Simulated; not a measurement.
Input and command of a calculation (plane waves; scalar-relativistic PAW potentials unless the input names others):

```yaml
crystal:
  lattice:
    - [2.6562717658, 0.0, 0.0]
    - [0.0, 2.6562717658, 0.0]
    - [0.0, 0.0, 3.2254668711]
  atoms:
    - { symbol: Be, position: [0.5, 0.5, 0.5] }
    - { symbol: P, position: [0.0, 0.0, 0.0] }
basis:
  ecutwfc: 420
kpoints:
  mp_grid: { grid: [20, 20, 18] }
hamiltonian:
  xc: scan0x
scf:
  occupations: { method: gaussian, width: 0.1 }
  max_iter: 60
output:
  forces: true
  eigenvalues: true
  stress: true
```

```bash
dft run input.yaml --threads 1 --pin off --max-ram 2560MiB --backend cpu --events-out ev --progress --plain --runs-dir out
```

Will this input run?

The program refuses it, because of an unknown functional (hamiltonian.xc: "pbe" → "scan0x"). With the sound run's settings it is accepted.

Abridged log:
```
Error: YAML parse error: error: line 14 column 7: hamiltonian.xc: unknown variant `scan0x`, expected one of `lda`, `lda-pw`, `pw92`, `pbe`, `pbesol`, `rpbe`, `revpbe`, `blyp`, `pbe0`, `revpbe0`, `b3lyp`, `b3lyp5`, `hse06`, `wpbeh`, `hiss`, `lc_wpbe`, `cam_b3lyp`, `hf`, `r2scan`, `r2scanh`, `r2scan0`, `r2scan50`
  --> <input>:14:7
   |
12 |   mp_grid: { grid: [20, 20, 18] }
13 | hamiltonian:
14 |   xc: scan0x
   |       ^ hamiltonian.xc: unknown variant `scan0x`, expected one of `lda`, `lda-pw`, `pw92`, `pbe`, `pbesol`, `rpbe`, `revpbe`, `blyp`, `pbe0`, `revpbe0`, `b3lyp`, `b3lyp5`, `hse06`, `wpbeh`, `hiss`, `lc_wpbe`, `cam_b3lyp`, `hf`, `r2scan`, `r2scanh`, `r2scan0`, `r2scan50`
15 | scf:
16 |   occupations: { method: gaussian, width: 0.1 }
   |
```